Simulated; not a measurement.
Data:

CdSe:
```xyz
2
Lattice="0.0000 2.8138 2.8138 2.8138 0.0000 2.8138 2.8138 2.8138 0.0000" Properties=species:S:1:pos:R:3 pbc="T T T"
Cd     2.8138     2.8138     2.8138
Se     0.0000     0.0000     0.0000
```

This is the PBEsol-relaxed structure.

### Question
All from plane-wave PAW PBEsol, unless another level is named. Give the Debye temperature from the elastic constants.

### Answer
248 K.

### Question
Give the elastic constants (relaxed ions, GPa).

### Answer
C11 = 125, C12 = 44.1, C44 = 26.5.

Space group Fm-3m (rock salt). This is a known high-pressure phase of the composition, computed here at zero pressure and temperature. The PBEsol relaxation kept the symmetry of its start; of distortions, only those at the zone centre were tested. As this level gives no gap, shear constants depend on the k-mesh and smearing (Fermi–Dirac, 0.1 eV here).

Potentials: the later of the program's two PAW sets.
